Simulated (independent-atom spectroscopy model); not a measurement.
X-ray reflectivity of In / NbN / ZnO / Si

Simulated: specular X-ray reflectivity by Parratt recursion with Névot-Croce roughness and Henke factors; no beam divergence or background; θ is the grazing angle of incidence, not 2θ. Photon energy 6930.3 eV; layers from the top.

```csv
layer,density (g/cm³),thickness (nm),roughness of its top (nm)
In,7.08,17.3,0.77
NbN,7.31,6.59,0.96
ZnO,5.5,9.54,0.37
Si,2.33,substrate,0.88
```

| θ (°) | log₁₀ R |
| --- | --- |
| 0.08 | -0.02 |
| 0.11 | -0.03 |
| 0.14 | -0.04 |
| 0.17 | -0.05 |
| 0.2 | -0.06 |
| 0.23 | -0.08 |
| 0.26 | -0.09 |
| 0.29 | -0.11 |
| 0.32 | -0.14 |
| 0.35 | -0.18 |
| 0.38 | -0.25 |
| 0.41 | -0.40 |
| 0.44 | -0.73 |
| 0.47 | -0.95 |
| 0.5 | -1.17 |
| 0.53 | -1.18 |
| 0.56 | -1.35 |
| 0.59 | -1.94 |
| 0.62 | -2.10 |
| 0.65 | -1.66 |
| 0.68 | -1.66 |
| 0.71 | -1.97 |
| 0.74 | -2.53 |
| 0.77 | -2.51 |
| 0.8 | -2.36 |
| 0.83 | -2.46 |
| 0.86 | -2.66 |
| 0.89 | -2.65 |
| 0.92 | -2.64 |
| 0.95 | -2.83 |
| 0.98 | -3.23 |
| 1.01 | -3.17 |
| 1.04 | -2.88 |
| 1.07 | -2.84 |
| 1.1 | -3.10 |
| 1.13 | -3.78 |
| 1.16 | -3.94 |
| 1.19 | -3.34 |
| 1.22 | -3.19 |
| 1.25 | -3.29 |

The reflectivity stays below one half from 0.41° on. Away from its ends the grid shows 4 minima deeper than 0.02 in log₁₀ R, and log₁₀ R is -3.3 at 1.25°.
